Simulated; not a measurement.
Polymorphs of CsCl, each relaxed with DFT-LDA with PAW potentials:

A: CsCl type (Pm-3m)
a = b = c = 3.9694 Å, α = β = γ = 90.00°

```csv
atom,site,symmetry,x,y,z
Cs,1a,m-3m,0.0000,0.0000,0.0000
Cl,1b,m-3m,0.5000,0.5000,0.5000
```

B: rock salt (Fm-3m)
a = b = c = 6.737 Å, α = β = γ = 90.00°

```json
[
 {"atom": "Cs", "site": "4a", "symmetry": "m-3m", "x": "0.0000", "y": "0.0000", "z": "0.0000"},
 {"atom": "Cl", "site": "4b", "symmetry": "m-3m", "x": "0.5000", "y": "0.5000", "z": "0.5000"}
]
```

Put the candidates in order of energy per atom at 0 K, lowest first, for LDA.

A (+0 meV/atom), B (+29 meV/atom)

Give each one's gap.

A 4.99 eV; B 4.73 eV.

Not the usual ambient phase: B. All cells were relaxed under the symmetry of their starts (and spin orders); stability against distortions was not tested throughout. Spin–orbit coupling is left out wherever it is not named.

Energies hold the estimated change up to a 700 eV cutoff; steps of a few meV lie near the error of the meshes.

Potentials: the earlier of the program's two PAW sets. The files were generated under PBE; for other functionals the program regenerates the frozen cores, and for LDA and PBEsol the local potential too.
